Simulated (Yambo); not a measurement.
Material: GaP (wurtzite, space group P6_3mc, No. 186) under isotropic strain of -1 % on all lattice vectors; a = b = 3.7964 Å, c = 6.2537 Å, α = β = 90.00°, γ = 120.00° (4 atoms in the cell). The PBEsol cell relaxed from Materials Project entry mp-8882 was given an isotropic strain of -1 % on all lattice vectors, and the atoms were relaxed again.

With PBE (stringent potentials; Quantum ESPRESSO, PseudoDojo norm-conserving, 114 Ry, no spin-orbit coupling), the gap between the mesh's edge points (Γ → Γ) is 1.452 eV.

### Question
Estimate the G0W0 gap between the same points from Yambo (3×3×2 Γ-centred k mesh, bands 9 to 361 and a 15 Ry block in the screening, 361 bands in G with the Bruneval-Gonze terminator, plasmon pole fitted at 27.2 eV).

### Answer
The correction is 0.851 eV, giving 2.303 eV, 1.6 times the PBE value.  Convergence of the G0W0 settings was not tested. The k mesh is coarse. Spin-orbit splittings are left out.

This is not the ordinary phase of the substance; no match was found in the copy of COD used, and its stability was not checked.
